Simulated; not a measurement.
According to DFT-HSE06 with PAW potentials, SnO in the orthorhombic phase (Pmmn; Sn on 2a, O on 2b) relaxes to a = 3.790 Å, b = 3.810 Å, c = 5.022 Å. O has 4 nearest neighbours from 2.22 Å (tetrahedral).

It is gapped at this level: 0.75 eV (indirect).

An equation-of-state fit gives a bulk modulus of 20.6 GPa. Bader charges are Sn +1.35, O -1.35 e.

The cell lies within 0.08 Å of space group P4/nmm, so the lower symmetry may be a remainder of the relaxation. The HSE06 relaxation started from a hypothetical GeS-type cell (Pnma) and moved to this more symmetric, nearly tetragonal one. The hybrid was solved on a coarse mesh, the path and, where they were found, the r²SCAN edge points; its band edges are the extreme levels among these. Spin–orbit coupling is left out wherever it is not named.

Potentials: the later of the program's two PAW sets.
